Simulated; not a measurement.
Total density of states per atom from the unnamed program at the PBEsol level (PAW), in 0.25 eV bins, energy from the Fermi level:

```
E (eV) | states/eV/atom
    -7.85 | # 0.07
    -7.60 | # 0.08
    -7.35 | # 0.10
    -7.10 | ## 0.13
    -6.85 | ### 0.25
    -6.60 | ############# 1.08
    -6.35 | ######################## 1.98
    -6.10 | ############################ 2.34
    -5.85 | ############################## 2.48
    -5.60 | ############################ 2.32
    -5.35 | ####################### 1.90
    -5.10 | ##################### 1.75
    -4.85 | ##################### 1.72
    -4.60 | ############################ 2.35
    -4.35 | ################ 1.32
    -4.10 | ################### 1.53
    -3.85 | ##### 0.45
    -3.60 | #### 0.36
    -3.35 | ###### 0.48
    -3.10 | ##### 0.38
    -2.85 | ##### 0.38
    -2.60 | ##### 0.45
    -2.35 | ###### 0.53
    -2.10 | ######### 0.73
    -1.85 | ######### 0.77
    -1.60 | ######### 0.74
    -1.35 | ########## 0.86
    -1.10 | ########### 0.94
    -0.85 | ############### 1.22
    -0.60 | ############ 0.97
    -0.35 | ######### 0.73
    -0.10 | ####### 0.55
     0.15 | ####### 0.62
     0.40 | ######### 0.76
     0.65 | ######### 0.78
     0.90 | ####### 0.57
     1.15 | ######## 0.63
     1.40 | ###### 0.47
     1.65 | ####### 0.57
     1.90 | ####### 0.57
     2.15 | ###### 0.51
     2.40 | ######## 0.64
     2.65 | ######## 0.70
     2.90 | ######### 0.77
     3.15 | ########### 0.93
     3.40 | ############ 0.99
     3.65 | ########### 0.90
     3.90 | ###### 0.52
     4.15 | ######## 0.65
```

Q: Pick the material that matches.
A) Ag, simple hexagonal
B) TaTe, Cmcm (Te on 4c, Ta on 4c)
C) Ta2O5, Pmmm (Pearson symbol oP7)
D) TaAg, Pmma (Ag on 2e, Ta on 2f)

A: D, TaAg, Pmma (Ag on 2e, Ta on 2f). Within 0.5 eV of the Fermi level: Ta 5d 77 %, Ag 4d 8 %, outside the projected shells 7 %. Projections are on Löwdin-orthogonalised atomic valence shells; empty p or d shells of many metals are not among them.

The start of the workflow was typed in or built on a structure type; neither database checked (COD, Materials Project) lists it. Its standing as an ambient phase is unchecked. The PBEsol relaxation kept the symmetry of its start; phonons show weakly imaginary modes. No spin polarisation was allowed. Its formation energy is positive at this level, so the cell may be metastable or incomplete. Spin–orbit coupling is left out wherever it is not named.

Potentials: the earlier of the program's two PAW sets. The files were generated under PBE; for other functionals the program regenerates the frozen cores, and for LDA and PBEsol the local potential too.
